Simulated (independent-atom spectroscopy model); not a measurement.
X-ray reflectivity of Fe / GaAs

Simulated: specular X-ray reflectivity by Parratt recursion with Névot-Croce roughness and Henke factors; no beam divergence or background; θ is the grazing angle of incidence, not 2θ. Photon energy 17479.3 eV; layers from the top.

```csv
layer,density (g/cm³),thickness (nm),roughness of its top (nm)
Fe,6.87,6.67,0.74
GaAs,5.32,substrate,0.23
```

```
θ (°)  log₁₀ R
  0.1    -0.02
 0.15    -0.21
  0.2    -0.86
 0.25    -1.51
  0.3    -2.28
 0.35    -2.99
  0.4    -2.98
 0.45    -2.99
  0.5    -3.23
 0.55    -3.69
  0.6    -4.56
 0.65    -5.09
  0.7    -4.51
 0.75    -4.44
  0.8    -4.64
 0.85    -5.09
  0.9    -5.83
 0.95    -5.89
    1    -5.57
 1.05    -5.53
  1.1    -5.68
 1.15    -5.92
  1.2    -6.13
 1.25    -6.21
  1.3    -6.23
 1.35    -6.29
  1.4    -6.39
 1.45    -6.51
  1.5    -6.62
 1.55    -6.71
  1.6    -6.79
 1.65    -6.87
  1.7    -6.96
 1.75    -7.05
  1.8    -7.14
 1.85    -7.23
  1.9    -7.32
 1.95    -7.40
    2    -7.49
 2.05    -7.58
```

The reflectivity stays below one half from 0.2° on. Away from its ends the grid shows 2 minima deeper than 0.02 in log₁₀ R, and log₁₀ R is -7.6 at 2.05°.
